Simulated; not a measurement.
This cell of Fe3Pt (Cu3Au type) is off equilibrium:

```xyz
4
Lattice="3.8212 0.0000 0.0000 0.0000 3.8212 0.0000 0.0000 0.0000 3.8212" Properties=species:S:1:pos:R:3 pbc="T T T"
Pt     1.9106     1.9106     1.9106
Fe     0.0000     0.0000     1.9106
Fe     1.9106     0.0000     0.0000
Fe     0.0000     1.9106     0.0000
```

Calculation: PBEsol (plane waves to 420 eV, PAW, scalar-relativistic). k mesh 13×13×13 (Γ-centred), Fermi-Dirac smearing 0.05 eV. Energies are smeared free energies. Stress and pressure are positive under compression. The magnetic moment jumps within the scan, so the points may not all belong to one state, and nothing is fitted. Fe3Pt was relaxed with its symmetry unable to fall. Relaxed Fe3Pt ends ferromagnetic. Spin-orbit coupling is left out, though Pt is heavy. The relaxation of Fe3Pt began in I4/mmm and ended in this group. Other magnetic orders were not checked, so this need not be the ground state.

Question: What is the stress tensor (GPa)?

Answer: 
```
  -18.0      0.0      0.0
    0.0    -18.0      0.0
    0.0      0.0    -18.0
```
The pressure, a third of the trace, is -18.0 GPa.

Question: It is the relaxed cell scaled evenly to V/V₀ = 1.128, atoms relaxed where free. What is its energy relative to the relaxed cell?

Answer: 98 meV/atom.

(A scan under strain: stresses follow from slopes of the energy per volume, elastic moduli from its curvatures.)
